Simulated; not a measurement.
Polymorphs of C, each relaxed with the unnamed program at the LDA level (PAW):

A: diamond (Fd-3m)
a = 3.531 Å, b = 3.531 Å, c = 3.531 Å, α = 90.00°, β = 90.00°, γ = 90.00°

```csv
atom,site,symmetry,x,y,z
C,8a,-43m,0.0000,0.0000,0.0000
```

B: P1
a = 3.771 Å, b = 4.350 Å, c = 4.796 Å, α = 81.41°, β = 79.98°, γ = 75.25°

```
atom  site  symmetry       x       y       z
----  ----  --------  ------  ------  ------
C       1a         1  0.2651  0.0374  0.7099
C       1a         1  0.0873  0.4711  0.3708
C       1a         1  0.5759  0.7947  0.7750
C       1a         1  0.8385  0.5443  0.8948
C       1a         1  0.4323  0.5769  0.3456
C       1a         1  0.8172  0.4958  0.2032
C       1a         1  0.0371  0.3472  0.6861
C       1a         1  0.4114  0.7907  0.5406
```

Rank these by energy per atom at 0 K (lowest first), as LDA gives it.

A (+0 meV/atom), B (+989 meV/atom)

Give each one's gap.

A 4.17 eV; B no gap.

Typed or built starts, not in the databases checked: B. Neither is the stable ambient phase of carbon, which is graphite. B is a hypothetical, covalently bonded three-dimensional network of threefold-coordinated carbon. All cells were relaxed under the symmetry of their starts (and spin orders); stability against distortions was not tested throughout.

Energies hold the estimated change up to a 700 eV cutoff; steps of a few meV lie near the error of the meshes.

Potentials: the earlier of the program's two PAW sets. The files were generated under PBE; for other functionals the program regenerates the frozen cores, and for LDA and PBEsol the local potential too.
